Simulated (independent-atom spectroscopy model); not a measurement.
## BaGe: microprobe k-ratios

Material: BaGe, density 5.371 g/cm³ (from a cell in the Crystallography Open Database). Simulated microprobe data: single-scattering Monte Carlo (8000 tracks, Dirac elastic cross sections, Joy-Luo stopping), k-ratios against notional pure-element standards, absorption on the way out, no fluorescence or Coster-Kronig feeding. H to Be give no line.

Beam 20 keV at normal incidence, take-off angle 40°.

| line | mass share (%) | k-ratio | k / mass fraction | escaping fraction | mean depth (nm) |
| --- | --- | --- | --- | --- | --- |
| Ba Lα | 65.4 | 0.624 | 0.95 | 0.88 | 480 |
| Ge Lα | 34.6 | 0.133 | 0.38 | 0.21 | 560 |

Run: 1.2 s of CPU time on 1 thread of Intel(R) Xeon(R) Processor @ 2.60GHz (shared host), peak memory 0.87 GiB. The time includes the standards where they had not yet been cached.
